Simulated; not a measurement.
Data:

TiN:
```cif
data_NTi
_chemical_formula_sum 'Ti1 N1'
_space_group_name_H-M_alt 'P 1'
_space_group_IT_number 1
_cell_length_a 2.94977
_cell_length_b 2.94977
_cell_length_c 2.94977
_cell_angle_alpha 60.000
_cell_angle_beta 60.000
_cell_angle_gamma 60.000
loop_
_space_group_symop_operation_xyz
  'x, y, z'
loop_
_atom_site_label
_atom_site_type_symbol
_atom_site_fract_x
_atom_site_fract_y
_atom_site_fract_z
_atom_site_occupancy
Ti1 Ti 0.00000 0.00000 0.00000 1
N1 N 0.50000 0.50000 0.50000 1
```

This is the LDA-relaxed structure.

Task: All from LDA (plane waves, PAW), unless another level is named. Predict the bulk modulus (Birch–Murnaghan fit).

Result: 320 GPa.

Task: And the highest zone-centre frequency?

Result: 16.53 THz.

Space group Fm-3m (rock salt). The cell was relaxed with LDA under the symmetry of its start. No spin polarisation was allowed. With an odd number of electrons in the cell and no spin polarisation, the count alone makes it a metal. As this level gives no gap, phonon frequencies hold no LO–TO term and depend on the k-mesh and smearing (Fermi–Dirac, 0.1 eV here).

Potentials: the earlier of the program's two PAW sets. The files were generated under PBE; for other functionals the program regenerates the frozen cores, and for LDA and PBEsol the local potential too.
